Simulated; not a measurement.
ScSi (CsCl type, Pm-3m) at seven volumes, PBEsol (plane waves, PAW), scaled uniformly. One row is withheld.

| V (Å³/atom) | P (GPa) |
|---|---|
| 16.089 | ? |
| 16.619 | 6.28 |
| 17.149 | 2.97 |
| 17.680 | 0.00 |
| 18.210 | -2.60 |
| 18.741 | -4.84 |
| 19.271 | -6.75 |

Task: Fit the shown pressures and predict the withheld one.

Result: P = (3/2)B₀(x^(7/2) − x^(5/2))[1 + (3/4)(B′ − 4)(x − 1)] with x = (V₀/V)^(2/3). Least squares on the six rows gives V₀ = 17.678 Å³/atom, B₀ = 91.5 GPa, B′ = 3.53. At V = 16.089, x = 1.0648 and P = 10.17 GPa. The run itself gave 10.24 GPa.

The cell is a constructed one: a structure type filled with these elements; neither database checked (COD, Materials Project) lists it. Whether it is the stable phase at ambient conditions was not checked. The PBEsol relaxation kept the symmetry of its start. At this level the phase is mechanically unstable. No spin polarisation was allowed.

Potentials: the earlier of the program's two PAW sets. The files were generated under PBE; for other functionals the program regenerates the frozen cores, and for LDA and PBEsol the local potential too.
